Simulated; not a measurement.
Q: ZrGeTe in space group P4/nmm (No. 129; Zr on 2c, Ge on 2a, Te on 2c) is relaxed with the unnamed program at the PBE level (PAW). What lattice parameters of the conventional cell result?

A: a = 3.782 Å, c = 9.827 Å.

Q: Give the free coordinates with the occupied sites.

A: In one choice of origin and axes:

```json
[
 {"atom": "Zr", "site": "2c", "symmetry": "4mm", "x": "0.5000", "y": "0.0000", "z": "0.2209"},
 {"atom": "Ge", "site": "2a", "symmetry": "-4m2", "x": "0.0000", "y": "0.0000", "z": "0.0000"},
 {"atom": "Te", "site": "2c", "symmetry": "4mm", "x": "0.0000", "y": "0.5000", "z": "0.3523"}
]
```

Q: Is it a metal or does it have a gap at this level?

A: No gap at this level.

The workflow started from a Materials Project entry (that database holds measured and hypothetical structures alike); the Crystallography Open Database files this formula in space group No. 129, but the cells were not matched. Whether it is the stable phase at ambient conditions was not checked. The PBE relaxation kept the symmetry of its start; its stability against distortions is not shown here. No spin polarisation was allowed. A crystal of weakly bound layers computed without a dispersion correction: the cell and the soft elastic constants depend strongly on that. Spin–orbit coupling is left out wherever it is not named.

Potentials: the later of the program's two PAW sets.
